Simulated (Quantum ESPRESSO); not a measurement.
SiO₂: field gradients at the nuclei

```xyz
18
Lattice="-4.4585 4.4585 4.4585 4.4585 -4.4585 4.4585 4.4585 4.4585 -4.4585" Properties=species:S:1:pos:R:3 pbc="T T T"
Si     2.2292     0.0000     4.4585
Si     4.4585     2.2292     0.0000
Si     2.2292     4.4585     0.0000
Si     0.0000     2.2292     4.4585
Si     0.0000     4.4585     2.2292
Si     4.4585     0.0000     2.2292
O     -1.3120     1.3120     4.5967
O      1.3120     1.3120     4.3203
O      1.3120    -1.3120     4.5967
O      3.1464     3.1464    -0.1382
O      4.5967    -1.3120     1.3120
O      4.3203     1.3120     1.3120
O      4.5967     1.3120    -1.3120
O     -0.1382     3.1464     3.1464
O      1.3120     4.5967    -1.3120
O      1.3120     4.3203     1.3120
O     -1.3120     4.5967     1.3120
O      3.1464    -0.1382     3.1464
```
The cell comes from the Materials Project (a computed structure). It is SiO2 in I-43m; whether this form has been observed was not checked. Stability against distortions was not tested.

Computed: field gradients by PBE PAW (JTH datasets; density from pw.x of a modified build of Quantum ESPRESSO, gradients reconstructed from it by a script), 22.5 Ha, k-mesh 4×4×4 through Γ.

```json
[
 {"site": "Si (atoms 1, 2, 3, 4, 5, 6)", "site symmetry": "-4", "Vzz (a.u.)": "-0.081", "η_Q": "0.00", "∣C_Q∣ (MHz)": "–"},
 {"site": "O (atoms 7, 8, 9, 10, 11, 12, …)", "site symmetry": "m", "Vzz (a.u.)": "0.982", "η_Q": "0.08", "∣C_Q∣ (MHz)": "5.91 (¹⁷O)"}
]
```

Quadrupole moments taken as inputs (sizes, barn, from the tables of PySCF and pymatgen): ¹⁷O 0.0256.

Principal values are ordered |Vxx| ≤ |Vyy| ≤ |Vzz|, η = (Vxx − Vyy)/Vzz, and C_Q = eQVzz/h is given by its size. Cores are frozen. Against all-electron runs on small test molecules, this scheme's |Vzz| missed by −6 % on Si, −2 to +6 % on O.
